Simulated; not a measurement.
CdCl2:
```xyz
3
Lattice="1.8833 1.0873 5.6703 -1.8833 1.0873 5.6703 0.0000 -2.1747 5.6703" Properties=species:S:1:pos:R:3 pbc="T T T"
Cd     0.0000     0.0000     0.0000
Cl     0.0000     0.0000    12.7562
Cl     0.0000     0.0000     4.2547
```

Relaxed with LDA. Special points in fractions of this cell's reciprocal vectors: Γ (0.000, 0.000, 0.000); T (0.500, 0.500, 0.500); H2 (0.809, 0.191, 0.500); H0 (0.500, -0.191, 0.191); L (0.500, 0.000, 0.000); S0 (0.346, -0.346, 0.000); S2 (0.654, 0.000, 0.346); F (0.500, 0.000, 0.500).

### Question
List the band energies nearest the valence-band maximum at these points for the unnamed program at the LDA with spin–orbit coupling level (PAW).

### Answer
In eV from the valence-band maximum; about four levels below and three above (degenerate sets whole), none deeper than 8.9 eV; points with the same levels are listed once.

```csv
k,below,above
Γ,-0.28 -0.28 -0.28 -0.28 -0.23 -0.23,3.32 3.32 5.73 5.73
T,-0.13 -0.13 -0.08 -0.08,4.64 4.64 5.90 5.90
H2,-0.59 -0.59 -0.42 -0.42,5.21 5.21 7.73 7.73
L,-0.83 -0.83 -0.43 -0.43,4.97 4.97 7.05 7.05
S0,-0.59 -0.59 -0.45 -0.45,5.24 5.24 7.88 7.88
F,-0.11 -0.11 0.00 0.00,4.23 4.23 6.23 6.23
```

Space group R-3m. The first step of the workflow began from a Materials Project structure, measured or hypothetical; the Crystallography Open Database files this formula in space group No. 166, but the cells were not matched. Its standing as an ambient phase is unchecked. The LDA relaxation kept the symmetry of its start; its stability against distortions is not shown here. A crystal of weakly bound layers computed without a dispersion correction: the cell and the soft elastic constants depend strongly on that.

Potentials: the later of the program's two PAW sets.
